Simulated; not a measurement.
The relaxed structure here is a generated cell of Co2Si: the first start was made by a random draw of sites in a space group, and the end was not matched to a known phase here, so it may be hypothetical.

The end point of a relaxation of Co2Si. All values below come from PBE (plane waves to 420 eV, PAW, scalar-relativistic).

```
CELL_PARAMETERS angstrom
      2.38448     0.00000     0.00000
      0.00000     3.69380     0.00000
      0.00000     0.00000     4.92500
ATOMIC_POSITIONS crystal
  Co 0.00000 0.50000 0.26747
  Co 0.00000 0.50000 0.73253
  Si 0.00000 0.00000 0.00000
```

Question: Find the space group and the Wyckoff positions (tolerance 0.01 Å).

Answer: Space group Pmmm (No. 47); a = 2.3845 Å, b = 3.6938 Å, c = 4.9250 Å, α = β = γ = 90.00°

```
atom  site  symmetry       x       y       z
----  ----  --------  ------  ------  ------
Co      2r       mm2  0.0000  0.5000  0.2675
Si      1a       mmm  0.0000  0.0000  0.0000
```

Question: Give the shortest distances between elements (the closest pairs, up to four, under 3.6 Å).

Answer: Co–Si 2.27 Å; Co–Co 2.29 Å; Si–Si 2.38 Å.

- Volume per atom = 14.46 Å³
- Band gap = zero (metallic)
- Density of states at the Fermi level = about 1.3 states/eV/atom (0.05 eV Fermi–Dirac broadening, 19×13×10 k-mesh)
- Magnetic moment = net 0.71 μB/atom, ferromagnetic

Spin state reached: ferromagnetic (net 0.71 μB/atom), from parallel starting moments; other spin orders were not run from this start.

The run could not lose the symmetry of its start, so the end can be a saddle point.
